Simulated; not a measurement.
A starting guess for zincblende GaN:

```xyz
2
Lattice="0.0000 2.2618 2.2618 2.2618 0.0000 2.2618 2.2618 2.2618 0.0000" Properties=species:S:1:pos:R:3 pbc="T T T"
N      3.3927     3.3927     3.3927
Ga     0.0000     0.0000     0.0000
```

### Question
What pressure does DFT-PBEsol with PAW potentials find here?

### Answer
-3.1 GPa.

### Question
Cell and atoms are relaxed under the start's symmetry. What changes?

### Answer
The volume shrinks by 1.7 % and the energy changes by -2 meV/atom; space group F-43m. Structure at the end of this first relaxation, on a 9×9×9 k-mesh:
```xyz
2
Lattice="0.0000 2.2492 2.2492 2.2492 0.0000 2.2492 2.2492 2.2492 0.0000" Properties=species:S:1:pos:R:3 pbc="T T T"
N      3.3738     3.3738     3.3738
Ga     0.0000     0.0000     0.0000
```

Symmetry was held in the PBEsol relaxation.

Potentials: the later of the program's two PAW sets.
